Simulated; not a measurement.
A starting guess for BaTiS$_{3}$:

```
CELL_PARAMETERS angstrom
     11.91720     0.00000     0.00000
     -5.95860    10.32060     0.00000
      0.00000     0.00000     5.90900
ATOMIC_POSITIONS crystal
  Ba 0.67012 0.00000 0.28616
  Ba 0.67012 0.67012 0.78616
  Ba 0.00000 0.67012 0.28616
  Ba 0.32988 0.00000 0.78616
  Ba 0.32988 0.32988 0.28616
  Ba 0.00000 0.32988 0.78616
  Ti 0.33333 0.66667 0.58657
  Ti 0.66667 0.33333 0.08657
  Ti 0.66667 0.33333 0.58657
  Ti 0.33333 0.66667 0.08657
  Ti 0.00000 0.00000 0.99427
  Ti 0.00000 0.00000 0.49427
  S  0.00000 0.83717 0.74312
  S  0.16283 0.00000 0.24312
  S  0.16283 0.16283 0.74312
  S  0.00000 0.16283 0.24312
  S  0.83717 0.00000 0.74312
  S  0.83717 0.83717 0.24312
  S  0.17120 0.66710 0.83713
  S  0.50410 0.17120 0.33713
  S  0.33290 0.50410 0.83713
  S  0.82880 0.33290 0.33713
  S  0.49590 0.82880 0.83713
  S  0.66710 0.49590 0.33713
  S  0.66710 0.17120 0.83713
  S  0.17120 0.50410 0.33713
  S  0.50410 0.33290 0.83713
  S  0.33290 0.82880 0.33713
  S  0.82880 0.49590 0.83713
  S  0.49590 0.66710 0.33713
```
Starting moments (μB, in the order of the atoms Ba Ba Ba Ba Ba Ba Ti Ti Ti Ti Ti Ti S S S S S S S S S S S S S S S S S S): 0.0 0.0 0.0 0.0 0.0 0.0 1.0 1.0 1.0 1.0 1.0 1.0 0.0 0.0 0.0 0.0 0.0 0.0 0.0 0.0 0.0 0.0 0.0 0.0 0.0 0.0 0.0 0.0 0.0 0.0.

What pressure and largest force component does DFT-PBE with PAW potentials find here?

-0.9 GPa and 0.16 eV/Å.

Cell and atoms are relaxed under the start's symmetry. What changes?

The volume shrinks by 2.0 % and the energy changes by -17 meV/atom; space group P6_3cm. Structure at the end of this first relaxation, on a coarse k-mesh:
```
CELL_PARAMETERS angstrom
     11.77887     0.00000     0.00000
     -5.88943    10.20080     0.00000
      0.00000     0.00000     5.92785
ATOMIC_POSITIONS crystal
  Ba 0.66460 0.00000 0.29061
  Ba 0.66460 0.66460 0.79061
  Ba 0.00000 0.66460 0.29061
  Ba 0.33540 0.00000 0.79061
  Ba 0.33540 0.33540 0.29061
  Ba 0.00000 0.33540 0.79061
  Ti 0.33333 0.66667 0.63494
  Ti 0.66667 0.33333 0.13494
  Ti 0.66667 0.33333 0.63494
  Ti 0.33333 0.66667 0.13494
  Ti 0.00000 0.00000 0.92220
  Ti 0.00000 0.00000 0.42220
  S  0.00000 0.83498 0.70510
  S  0.16502 0.00000 0.20510
  S  0.16502 0.16502 0.70510
  S  0.00000 0.16502 0.20510
  S  0.83498 0.00000 0.70510
  S  0.83498 0.83498 0.20510
  S  0.16993 0.67070 0.84980
  S  0.49923 0.16993 0.34980
  S  0.32930 0.49923 0.84980
  S  0.83007 0.32930 0.34980
  S  0.50077 0.83007 0.84980
  S  0.67070 0.50077 0.34980
  S  0.67070 0.16993 0.84980
  S  0.16993 0.49923 0.34980
  S  0.49923 0.32930 0.84980
  S  0.32930 0.83007 0.34980
  S  0.83007 0.50077 0.84980
  S  0.50077 0.67070 0.34980
```

The start of the workflow was typed in or built on a structure type; neither database checked (COD, Materials Project) lists it. COD files the formula under space group No. 194, so this cell is another polymorph or a model. Whether it is the stable phase at ambient conditions was not checked. Symmetry was held in the PBE relaxation; its stability against distortions is not shown here. The workflow began spin-polarised and lost its moments. Scalar-relativistic: spin–orbit coupling is off unless named, which matters more the heavier the elements.

Potentials: the later of the program's two PAW sets.
